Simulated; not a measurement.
CoBr$_{2}$ (CdI2 type), relaxed with r²SCAN+D4 (plane waves, PAW): a = 3.7294 Å, b = 3.7294 Å, c = 6.1652 Å, α = 90.00°, β = 90.00°, γ = 120.00°.

```
Property                                           Result
--------------------------------  -----------------------
gap (eV)                                             1.49
ΔH_f (eV/atom)                                      -0.63
spin order, net moment (μB/atom)  ferromagnetic; net 1.00
```

Q: The same phase is relaxed and computed with r²SCAN in the same code. What are the cell and these values now?

A: a = 3.7459 Å, b = 3.7459 Å, c = 6.3806 Å, α = 90.00°, β = 90.00°, γ = 120.00°.

gap (eV): 1.52
ΔH_f (eV/atom): -0.64
spin order, net moment (μB/atom): ferromagnetic; net 1.00

Spin orders computed, not proven ground states: CoBr2, CdI2 type with r²SCAN+D4 ferromagnetic; CoBr2, CdI2 type with r²SCAN ferromagnetic. Standing as an ambient phase not checked: CoBr2, CdI2 type. Weakly bound layers, chains or molecules computed without a dispersion correction, so cells and soft constants are ill determined: CoBr2, CdI2 type with r²SCAN. All cells were relaxed under the symmetry of their starts (and spin orders); stability against distortions was not tested throughout. Scalar-relativistic: spin–orbit coupling is off unless named, which matters more the heavier the elements.

Potentials: the later of the program's two PAW sets.

The program is a plane-wave DFT code.

Formation energies count from the lowest solids of the elements computed at the same level, not from gases.
